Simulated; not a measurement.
Yb (fcc (Cu type)), relaxed and computed with several functionals (plane waves, PAW).

```csv
functional,a (Å)
PBEsol,[?]
r²SCAN,5.199
PBE,5.222
PBE+D3(BJ),5.090
LDA,4.915
```

Question: Some entries are withheld; supply them.

Answer: 
- PBEsol, a (Å): 5.069

Caveat: Yb metal is divalent with a nominally filled 4f shell, so a non-magnetic state is expected. Relaxed far from the usual cell of the phase: Yb, fcc (Cu type) with PBEsol; Yb, fcc (Cu type) with PBE+D3(BJ); Yb, fcc (Cu type) with LDA. Began spin-polarised and lost the moments: Yb, fcc (Cu type) with PBEsol; Yb, fcc (Cu type) with r²SCAN; Yb, fcc (Cu type) with PBE; Yb, fcc (Cu type) with PBE+D3(BJ); Yb, fcc (Cu type) with LDA. All cells were relaxed under the symmetry of their starts (and spin orders); stability against distortions was not tested throughout. No Hubbard U is applied. Spin–orbit coupling is left out wherever it is not named.

Potentials: the later of the program's two PAW sets.

The program is a plane-wave DFT code.
